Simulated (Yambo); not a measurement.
**MoSe$_{2}$ monolayer: sweep of GW parameters**

G0W0@PBEsol for a free-standing MoSe2 monolayer (symmetry P-6m2, slab cell 16.3 Å high) in Yambo. Reference settings: 6×6×1 Γ-centred k mesh, bands 12 to 114 and a 7 Ry block in the screening, 114 bands in G with the Bruneval-Gonze terminator, plasmon pole fitted at 27.2 eV, slab-truncated Coulomb interaction, stochastic integration of W near q = 0. The PBEsol gap K → K on this mesh is 1.58 eV; G0W0 gaps are taken between the same points.

```
change from the reference       G0W0 gap K → K (eV)  shift of the valence edge (eV)        rough Yambo cost
------------------------------  -------------------  ------------------------------  ----------------------
reference settings                             2.35                           -0.11                       1
50 bands in W, 50 bands in G                   2.36                            0.15               about 1/2
77 bands in W, 77 bands in G                   2.36                            0.00  within a factor of two
50 bands in G                                  2.36                           -0.03                       –
77 bands in G                                  2.36                           -0.08                       –
59 bands in W                                  2.35                            0.03  within a factor of two
no stochastic integration of W                 3.79                           -0.82                       –
3 Ry block                                     2.35                            0.05  within a factor of two
6 Ry block                                     2.34                           -0.09  within a factor of two
pole fitted at 15 eV                           2.32                           -0.03                       –
50 bands in G, no terminator                   2.47                            0.61                       –
77 bands in G, no terminator                   2.44                            0.35                       –
no terminator                                  2.41                            0.16                       –
```

The reference isn't shown to be the converged limit. Costs are rough (shared machines), scaled to the same edge states, and given only for runs that recompute the screening. Without the stochastic integration, the mesh misses the sharp change of W near q = 0 in a layer: the 1.44 eV of that row are a sampling artefact.

Spin-orbit splittings are left out.

The standard potential for Se keeps a d shell in the valence without the s and p states of that shell. In tests on such compounds this moved G0W0 gaps by up to about 0.9 eV, so absolute quasiparticle energies here are unreliable; differences between settings are what counts.

Geometry relaxed with PBEsol; primitive cell a = b = 3.2684 Å, c = 16.3000 Å, α = β = 90.00°, γ = 120.00°.

A shift is the quasiparticle energy of the state minus its PBEsol energy.
